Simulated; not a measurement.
Bi$_{2}$Te$_{3}$ (La2O3 or Ni2Al3 type, P-3m1), plane-wave PAW PBE, all energies at zero smearing, with the estimated change up to a 700 eV cutoff added, with one set of potentials and settings (totals compare only within such a set). Cell of 5 atoms (2 Bi, 3 Te): -45734.166 eV.

```tsv
element	reference phase	E (eV/atom)
Bi	R-3m, 2 atoms in the cell	-12396.5536
Te	P3_221, 3 atoms in the cell	-6979.9590
```

Formation energy per atom, worked out: (-45734.166 − 2×(-12396.5536) − 3×(-6979.9590))/5 = -0.236 eV/atom (-23 kJ per mol of atoms), at 0 K, without zero-point energy or fitted corrections.

A made-up cell: these elements were put on the sites of a structure type; neither database checked (COD, Materials Project) lists it. It is not the phase usual at ambient conditions (space group No. 166). The cell was relaxed with PBE under the symmetry of its start; its stability against distortions is not shown here. The references are the lowest solids computed at this level, not always the standard phases. Scalar-relativistic: spin–orbit coupling is off unless named, which matters more the heavier the elements.

Potentials: the later of the program's two PAW sets.
